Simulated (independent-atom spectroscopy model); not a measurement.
# X-ray reflectivity of Nb / SiO₂

Simulated: specular X-ray reflectivity by Parratt recursion with Névot-Croce roughness and Henke factors; no beam divergence or background; θ is the grazing angle of incidence, not 2θ. Photon energy 6930.3 eV; layers from the top.

| layer | density (g/cm³) | thickness (nm) | roughness of its top (nm) |
| --- | --- | --- | --- |
| Nb | 7.9 | 26.7 | 0.73 |
| SiO₂ | 2.2 | substrate | 0.9 |

```
θ (°)  log₁₀ R
 0.09    -0.01
 0.13    -0.02
 0.17    -0.03
 0.21    -0.04
 0.25    -0.05
 0.29    -0.06
 0.33    -0.08
 0.37    -0.11
 0.41    -0.16
 0.45    -0.36
 0.49    -0.99
 0.53    -0.89
 0.57    -1.49
 0.61    -1.65
 0.65    -1.42
 0.69    -1.78
 0.73    -2.51
 0.77    -2.04
 0.81    -1.96
 0.85    -2.36
 0.89    -3.04
 0.93    -2.56
 0.97    -2.42
 1.01    -2.71
 1.05    -3.40
 1.09    -3.15
 1.13    -2.87
 1.17    -3.00
 1.21    -3.53
 1.25    -3.80
 1.29    -3.38
 1.33    -3.34
 1.37    -3.65
 1.41    -4.23
 1.45    -3.98
 1.49    -3.75
 1.53    -3.86
 1.57    -4.30
 1.61    -4.61
 1.65    -4.27
 1.69    -4.19
 1.73    -4.42
 1.77    -4.89
 1.81    -4.88
 1.85    -4.64
 1.89    -4.68
 1.93    -4.99
 1.97    -5.36
 2.01    -5.20
 2.05    -5.08
```

The reflectivity stays below one half from 0.45° on. Away from its ends the grid shows 10 minima deeper than 0.02 in log₁₀ R, and log₁₀ R is -5.1 at 2.05°.
